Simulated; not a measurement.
How far is this BaPb₃ from the hull?

These are results of DFT PBE, scalar-relativistic, plane waves, PAW, not measurements. Settings: cutoff 420 eV, Γ-centred meshes spaced at most about 0.3 Å⁻¹, and about 0.25 Å⁻¹ or finer for metals (2π included), Gaussian smearing. No spin polarisation.

The zero of energy is the elements' standard structures at the same level; no fitted shifts are applied.

Temperature and zero-point effects are left out. Spin–orbit coupling, which can matter for Pb, is left out.

The competitors are the elements and 4 reference phases of this chemical system (from databases or known types: Ba2Pb, Ba3Pb5, BaPb, BaPb3), relaxed at the same level; other known phases may be missing.

The candidate was reached from: MgSc3 type (P-6m2).

```xyz
4
Lattice="3.8885 0.0000 0.0000 -1.9442 3.3675 0.0000 0.0000 0.0000 11.0654" Properties=species:S:1:pos:R:3 pbc="T T T"
Ba    0.0000    0.0000    5.5327
Pb    0.0000    2.2450    8.4716
Pb    0.0000    0.0000    0.0000
Pb    0.0000    2.2450    2.5938
```

Question: Is it stable, and against what?

Answer: Not the lowest form: another structure of the same formula lies lower. Its formation energy is -0.049 eV/atom. The lowest competing phase at this composition is this:

```
phase     space group             source  share of atoms  ΔE_f (eV/atom)
BaPb3  R-3m (No. 166)  Materials Project          1.0000          -0.385
```

The candidate lies 0.34 eV/atom above this phase. The candidate matches no cell in the subsets of the Crystallography Open Database and the Materials Project at hand. The margin is far too high for a likely synthesis.
